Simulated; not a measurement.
Here is the system:

GaAs:
```cif
data_As2Ga2
_chemical_formula_sum 'Ga2 As2'
_space_group_name_H-M_alt 'P63mc'
_space_group_IT_number 186
_space_group_name_Hall 'P 6c -2c'
_cell_length_a 4.04959
_cell_length_b 4.04959
_cell_length_c 6.67232
_cell_angle_alpha 90.000
_cell_angle_beta 90.000
_cell_angle_gamma 120.000
loop_
_atom_site_label
_atom_site_type_symbol
_atom_site_symmetry_multiplicity
_atom_site_Wyckoff_symbol
_atom_site_fract_x
_atom_site_fract_y
_atom_site_fract_z
_atom_site_occupancy
Ga1 Ga 2 b 0.66667 0.33333 0.49994 1
As1 As 2 b 0.33333 0.66667 0.37406 1
```

This is the PBE-relaxed structure.

### Question
All from PBE in a plane-wave PAW code, unless another level is named. Estimate the formation energy from the elements (no fitted shifts).

### Answer
-0.34 eV/atom.

### Question
And the band gap?

### Answer
0.17 eV (direct).

### Question
And the weight of the valence-edge state by species (Voronoi cells)?

### Answer
As 77 %, Ga 23 %.

### Question
Give the weight of the conduction-edge state by species (Voronoi cells).

### Answer
Ga 58 %, As 42 %.

Space group P6_3mc (wurtzite). The workflow started from a Materials Project entry (that database holds measured and hypothetical structures alike); the Crystallography Open Database copy checked does not list it. It is not the phase usual at ambient conditions (space group No. 216). The cell was relaxed with PBE under the symmetry of its start; its stability against distortions is not shown here. The references are the lowest solids computed at this level, not always the standard phases. Spin–orbit coupling is left out wherever it is not named.

Potentials: the later of the program's two PAW sets.
